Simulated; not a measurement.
CaF₂:
```cif
data_Ca4F8
_chemical_formula_sum 'Ca4 F8'
_space_group_name_H-M_alt 'P 1'
_space_group_IT_number 1
_cell_length_a 5.90404
_cell_length_b 3.56430
_cell_length_c 6.95259
_cell_angle_alpha 90.000
_cell_angle_beta 90.000
_cell_angle_gamma 90.000
loop_
_space_group_symop_operation_xyz
  'x, y, z'
loop_
_atom_site_label
_atom_site_type_symbol
_atom_site_fract_x
_atom_site_fract_y
_atom_site_fract_z
_atom_site_occupancy
Ca1 Ca 0.25051 0.25000 0.89164 1
Ca2 Ca 0.74949 0.75000 0.10836 1
Ca3 Ca 0.24949 0.75000 0.39164 1
Ca4 Ca 0.75051 0.25000 0.60836 1
F1 F 0.48169 0.25000 0.16272 1
F2 F 0.51831 0.75000 0.83728 1
F3 F 0.01831 0.75000 0.66272 1
F4 F 0.98169 0.25000 0.33728 1
F5 F 0.64205 0.75000 0.42430 1
F6 F 0.35795 0.25000 0.57570 1
F7 F 0.85795 0.25000 0.92430 1
F8 F 0.14205 0.75000 0.07570 1
```

Relaxed with PBEsol.

Decompose the optical modes at the zone centre into irreducible representations, and say which are infrared and Raman allowed.

Point group mmm: Γ_opt = 6Ag + 3Au + 3B1g + 5B1u + 6B2g + 2B2u + 3B3g + 5B3u. Infrared: B1u, B2u, B3u. Raman: Ag, B1g, B2g, B3g.

Assign frequencies (DFPT, PBEsol in a plane-wave PAW code; without the LO–TO term).

Au 85, B1u 105, B3u 124, Ag 130, B3g 130, B1g 151, B2u 196, B2g 198, Au 199, Ag 213, B1g 213, Ag 216, B3g 234, B1u 234, B3u 240, Ag 241, B1u 255, B2g 263, B3u 276, B2g 284, Au 293, B3u 306, B2u 312, B2g 312, Ag 337, B3g 338, Ag 340, B1u 343, B1g 345, B2g 347, B1u 362, B2g 386, B3u 417 cm⁻¹.

Subscripts of B labels follow the axes of the standard setting.

Space group Pnma. The first step of the workflow began from a Materials Project structure, measured or hypothetical; the Crystallography Open Database copy checked does not list it. It is not the phase usual at ambient conditions (space group No. 225). The PBEsol relaxation kept the symmetry of its start; phonons on a q-mesh show no instability.

Potentials: the later of the program's two PAW sets.
